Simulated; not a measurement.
Ag:
```yaml
crystal:
  lattice:
    - [4.62492, 0.00000, 0.00000]
    - [-2.31246, 4.00530, 0.00000]
    - [0.00000, 0.00000, 26.00000]
  atoms:
    - { symbol: Ag, position: [0.33333, 0.66667, 0.50000] }
    - { symbol: Ag, position: [0.66667, 0.33333, 0.50000] }
```
The layer is periodic in x and y and isolated along z.

In-plane strain on the PBE-relaxed layer, atoms relaxed; PBE in a plane-wave PAW code. Strained cells keep their symmetry and size, so buckling under compression is not allowed; words on stability below refer to the unstrained layer.

```tsv
strain x / y (%)	ΔE (meV/atom)	tension xx (N/m)	tension yy (N/m)	work function (eV)
-4 / -4	…	…	…	…
-2 / -2	8.8	-0.81	-0.81	4.76
-1 / 0	0.5	-0.17	-0.19	4.74
0 / 0	0.0	0.00	0.00	4.73
1 / 0	0.5	0.17	0.17	4.73
2 / 2	…	…	…	…
4 / 4	27.4	1.05	1.05	4.69
```

Complete the blanks.


- 2 / 2, ΔE (meV/atom): 7.4
- 2 / 2, tension xx (N/m): 0.60
- 2 / 2, tension yy (N/m): 0.60
- 2 / 2, work function (eV): 4.71
- -4 / -4, ΔE (meV/atom): 38.4
- -4 / -4, tension xx (N/m): -1.88
- -4 / -4, tension yy (N/m): -1.88
- -4 / -4, work function (eV): 4.76

Space group P6/mmm (flat honeycomb-type). The layer was typed in or built on a layer type; whether it exists free-standing was not checked. It is flat by the symmetry kept. Symmetry was held in the PBE relaxation. At this level the flat layer is dynamically unstable (imaginary phonons). The run is not spin-polarised.

Potentials: the later of the program's two PAW sets.
